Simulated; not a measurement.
KNbO3:
Space group Amm2 (No. 38); a = 3.982 Å, b = 5.794 Å, c = 5.831 Å, α = 90.00°, β = 90.00°, γ = 90.00°

| atom | site | symmetry | x | y | z |
|---|---|---|---|---|---|
| K | 2b | mm2 | 0.5000 | 0.5000 | 0.9904 |
| Nb | 2a | mm2 | 0.0000 | 0.0000 | 0.0062 |
| O | 4d | m.. | 0.0000 | 0.2441 | 0.2159 |
| O | 2b | mm2 | 0.5000 | 0.5000 | 0.4635 |
(The calculation used a cell of 5 atoms; values per cell refer to that cell.)

Relaxed at zero pressure with DFT-PBE with PAW potentials.

Problem. The volume is lowered by 9 % and shape and atoms relax at that volume. What pressure results, and how do the axes share the change?

Solution. 13.7 GPa; a -1.4 %, b -3.7 %, c -4.2 %; the energy rises by 44 meV/atom.

Problem. Give the new structure.

Solution. 
Space group Amm2 (No. 38); a = 3.9258 Å, b = 5.5808 Å, c = 5.5875 Å, α = β = γ = 90.00°

| atom | site | symmetry | x | y | z |
|---|---|---|---|---|---|
| K | 2b | mm2 | 0.5000 | 0.5000 | 0.9832 |
| Nb | 2a | mm2 | 0.0000 | 0.0000 | 0.9933 |
| O | 4d | m.. | 0.0000 | 0.2511 | 0.2229 |
| O | 2b | mm2 | 0.5000 | 0.5000 | 0.4698 |

The phase is kept; no other phase was compared at this pressure.

The first step of the workflow began from a Materials Project structure, measured or hypothetical; the Crystallography Open Database files this formula in space group No. 38, but the cells were not matched. Its standing as an ambient phase is unchecked. Symmetry was held in the PBE relaxation; whether a distortion lowers the energy is not shown. No spin polarisation was allowed.

Potentials: the later of the program's two PAW sets.
